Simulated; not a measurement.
BeSe (zinc blende, F-43m), PBEsol in a plane-wave PAW code, all energies at zero smearing, with the estimated change up to a 700 eV cutoff added, with one set of potentials and settings (totals compare only within such a set). Cell of 2 atoms (1 Be, 1 Se): -5516.171 eV.

```csv
element,reference phase,E (eV/atom)
Be,"P6_3/mmc, 2 atoms in the cell",-90.3485
Se,"P3_121, 3 atoms in the cell",-5424.2168
```

Formation energy per atom, worked out: (-5516.171 − 1×(-90.3485) − 1×(-5424.2168))/2 = -0.803 eV/atom (-77 kJ per mol of atoms), at 0 K, without zero-point energy or fitted corrections.

The cell was relaxed with PBEsol under the symmetry of its start. The references are the lowest solids computed at this level, not always the standard phases.

Potentials: the earlier of the program's two PAW sets. The files were generated under PBE; for other functionals the program regenerates the frozen cores, and for LDA and PBEsol the local potential too.
